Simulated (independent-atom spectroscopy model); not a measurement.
Calculated for a thin film: kinematic factor at the mean atomic weight, Rutherford cross section in the laboratory frame with L'Ecuyer screening, area = atoms × cross section. Energy loss, isotope splitting and nuclear resonances are left out, resolution is ideal, and atoms about as light as the ion give no peak. Conditions: 3 MeV ⁷Li ions, scattering angle 165°.

**Question.** Which composition gives this spectrum?

```tsv
energy (keV)	relative intensity
142	1.3
868	14.8
1212	60.0
1470	100.0
```

In this model the signal per atom, relative to the largest, is 0.0255 for the peak at 142, 0.296 for the peak at 868, 0.600 for the peak at 1212, 1.00 for the peak at 1470.

A. K₂Na₃BP
B. K₂Na₂BP₄
C. K₂Na₂BP
D. K₂NaBP₂

**Answer.** D. Assignments: 142 B, 868 Na, 1212 P, 1470 K. Intensity over signal per atom gives B 1.3/0.0255 ≈ 50, Na 14.8/0.296 ≈ 50, P 60.0/0.600 ≈ 100, K 100.0/1.00 ≈ 100, in the ratio 1 : 1 : 2 : 2.
